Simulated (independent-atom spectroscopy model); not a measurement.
## Simulated characterisation of HfOs

Density 18.017 g/cm³ (from a cell in the Crystallography Open Database); formula mass 369 g/mol; mass fractions Hf 48.4 %, Os 51.6 %.

**X-ray optical constants.** Computed refractive index n = 1 − δ + iβ (Henke tables, independent atoms, no near-edge structure). The attenuation length counts photoabsorption alone, and no critical angle is given where β exceeds 0.3 δ.

| hν (eV) | δ | β | attenuation length (μm) | critical angle (°) |
| --- | --- | --- | --- | --- |
| 105 | 4.687e-02 | 3.167e-02 | 0.0297 | – |
| 183.3 | 1.623e-02 | 1.858e-02 | 0.0290 | – |
| 929.7 | 2.113e-03 | 8.668e-04 | 0.122 | – |
| 1740 | 5.188e-04 | 3.364e-04 | 0.169 | – |
| 5414.7 | 9.719e-05 | 1.492e-05 | 1.22 | 0.799 |
| 7160 | 5.495e-05 | 5.569e-06 | 2.47 | 0.601 |
| 7320 | 5.248e-05 | 5.147e-06 | 2.62 | 0.587 |
| 22162.9 | 6.092e-06 | 3.890e-07 | 11.4 | 0.200 |

The total electron density is 4.36 per Å³.

**Electron mean free paths.** Computed with TPP-2M (inelastic) and free-atom Dirac partial waves (elastic, transport); the effective attenuation length for overlayers is L = λ(1 − 0.738 ω) with albedo ω = λ/(λ + λ_tr). The TPP-2M gap parameter is set to 0, which shortens the paths if the solid is an insulator. Both formulas are extrapolated above 2 keV.

TPP-2M valence count per formula unit: 12; free-electron plasmon energy 22.1 eV.

```
energy (eV)  inelastic λ (nm)  elastic (nm)  transport (nm)  albedo  attenuation length (nm)
        100             0.486         0.157            1.14   0.299                    0.379
        162             0.536         0.206            1.56   0.256                    0.435
       1200              1.79         0.645            2.95   0.377                     1.29
       1400              2.00         0.696            3.40   0.370                     1.46
       3000              3.61          1.03            7.99   0.311                     2.78
       5000              5.44          1.35            15.5   0.260                     4.40
       7050              7.21          1.64            24.9   0.224                     6.02
      10000              9.64          2.00            40.6   0.192                     8.27
```

**Photon attenuation.** Mixture-rule values, computed from tabulated elemental coefficients (Elam et al. 2002): photoabsorption, coherent and incoherent scattering.

| hν (keV) | μ/ρ (cm²/g) | half-value layer (mm) | photo (%) | coherent (%) | incoherent (%) |
| --- | --- | --- | --- | --- | --- |
| 7.32 | 213.3 | 0.00180 | 97.3 | 2.7 | 0.0 |
| 10 | 165.3 | 0.00233 | 97.3 | 2.7 | 0.0 |
| 13.2 | 191.3 | 0.00201 | 98.2 | 1.7 | 0.0 |
| 20 | 65.78 | 0.00585 | 96.8 | 3.1 | 0.1 |
| 66.8 | 7.225 | 0.0532 | 93.7 | 4.9 | 1.4 |
| 100 | 4.433 | 0.0868 | 93.6 | 4.1 | 2.3 |
| 122.1 | 2.662 | 0.145 | 91.4 | 4.8 | 3.8 |
| 200 | 0.7849 | 0.490 | 81.6 | 6.7 | 11.7 |
| 300 | 0.3240 | 1.19 | 67.0 | 7.7 | 25.3 |
| 511 | 0.1338 | 2.88 | 42.4 | 6.8 | 50.8 |

**Photoelectron survey.** Peak areas are calculated for a homogeneous solid (computed cross sections, dipole angular factors, TPP-2M paths, tabulated binding energies of the elements, no chemical shifts). The TPP-2M gap parameter is set to 0, which shortens the paths if the solid is an insulator. At this photon energy non-dipole terms are ignored and TPP-2M is extrapolated. Listed are full shells bound by more than 14 eV, with kinetic energy above 150 eV and area above 1 % of the strongest (a doublet is listed only if both partners pass the cuts on binding and kinetic energy, and then whole if its stronger partner passes 1 %); Auger lines and the 2s levels of N, O and F are left out, and shallow levels are bands in real solids.

Conditions: photon energy 2984.3 eV, 90° between source and analyser.

```
binding energy (eV)  assignment  relative intensity
               14.2    Hf 4f7/2                 5.2
               15.9    Hf 4f5/2                 4.2
               29.9    Hf 5p3/2                 3.4
               38.0    Hf 5p1/2                 1.8
               44.5    Os 5p3/2                 4.6
               50.7    Os 4f7/2                 9.2
               53.4    Os 4f5/2                 7.4
               58.0    Os 5p1/2                 2.3
               64.2       Hf 5s                 1.8
               84.0       Os 5s                 2.3
              211.5    Hf 4d5/2                26.8
              220.0    Hf 4d3/2                19.4
              278.5    Os 4d5/2                33.7
              293.1    Os 4d3/2                24.3
              380.7    Hf 4p3/2                22.3
              438.2    Hf 4p1/2                10.8
              470.7    Os 4p3/2                25.2
              538.0       Hf 4s                 8.9
              549.1    Os 4p1/2                11.7
              658.2       Os 4s                 9.5
             1662.0    Hf 3d5/2                97.0
             1716.0    Hf 3d3/2                66.6
             1960.0    Os 3d5/2               100.0
             2031.0    Os 3d3/2                66.6
             2107.0    Hf 3p3/2                39.1
             2365.0    Hf 3p1/2                13.4
             2457.0    Os 3p3/2                29.2
             2601.0       Hf 3s                 7.6
             2792.0    Os 3p1/2                 6.4
```
